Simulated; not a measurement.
One stationary structure of Co₂Si. Computed with PBEsol (plane waves to 420 eV, PAW, scalar-relativistic).

```xyz
12
Lattice="4.8077 0.0000 0.0000 0.0000 3.6696 0.0000 0.0000 0.0000 6.9732" Properties=species:S:1:pos:R:3 pbc="T T T"
Co     2.5880     0.9174     5.4470
Co     0.1842     0.9174     5.0128
Co     2.2197     2.7522     1.5262
Co     4.6235     2.7522     1.9604
Co     0.8322     0.9174     0.4536
Co     3.2361     0.9174     3.0330
Co     3.9755     2.7522     6.5196
Co     1.5716     2.7522     3.9402
Si     3.3629     0.9174     0.7332
Si     0.9591     0.9174     2.7534
Si     1.4448     2.7522     6.2400
Si     3.8486     2.7522     4.2198
```

**Question.** Find the space group and the Wyckoff positions (tolerance 0.01 Å).

**Answer.** Space group Pnma (No. 62); a = 4.808 Å, b = 3.670 Å, c = 6.973 Å, α = β = γ = 90.00°

```csv
atom,site,symmetry,x,y,z
Co,4c,.m.,0.0383,0.2500,0.7189
Co,4c,.m.,0.1731,0.2500,0.0650
Si,4c,.m.,0.1995,0.2500,0.3949
```

This is the AFLOW prototype A2B_oP12_62_2c_c (C37, as in Co2Si).

**Question.** Give the shortest distances between elements (the closest pairs, up to four, under 3.6 Å).

**Answer.** Co–Si 2.27 Å; Co–Co 2.44 Å; Si–Si 3.03 Å.

```json
{
  "volume_per_atom": "10.25 Å³",
  "density": "7.88 g/cm³",
  "band_gap": "no gap (metallic)",
  "Density of states at the Fermi level": "about 0.86 states/eV/atom (0.05 eV Fermi–Dirac broadening, 8×10×6 k-mesh)",
  "magnetic_moment": "net 0.14 μB/atom, ferromagnetic"
}
```

Spin state reached: ferromagnetic (net 0.14 μB/atom), from parallel starting moments; other spin orders were not run from this start.

The run could not lose the symmetry of its start.
